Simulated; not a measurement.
YTaN3 (cubic perovskite, Pm-3m), plane-wave PAW PBEsol, all energies at zero smearing, with the estimated change up to a 700 eV cutoff added, with one set of potentials and settings (totals compare only within such a set). Cell of 5 atoms (1 Y, 1 Ta, 3 N): -14742.749 eV.

```
element                reference phase  E (eV/atom)
-------  -----------------------------  -----------
Y        P6_3/mmc, 2 atoms in the cell   -3795.0947
Ta          Im-3m, 1 atoms in the cell   -9807.4091
N            Pa-3, 8 atoms in the cell    -378.4910
```

Formation energy per atom, worked out: (-14742.749 − 1×(-3795.0947) − 1×(-9807.4091) − 3×(-378.4910))/5 = -0.954 eV/atom (-92 kJ per mol of atoms), at 0 K, without zero-point energy or fitted corrections.

The start of the workflow was typed in or built on a structure type; neither database checked (COD, Materials Project) lists it. Its standing as an ambient phase is unchecked. The cell was relaxed with PBEsol under the symmetry of its start. At this level the phase is dynamically unstable (imaginary phonons). No spin polarisation was allowed. The references are the lowest solids computed at this level, not always the standard phases (solids in place of the gases). Scalar-relativistic: spin–orbit coupling is off unless named, which matters more the heavier the elements.

Potentials: the earlier of the program's two PAW sets. The files were generated under PBE; for other functionals the program regenerates the frozen cores, and for LDA and PBEsol the local potential too.
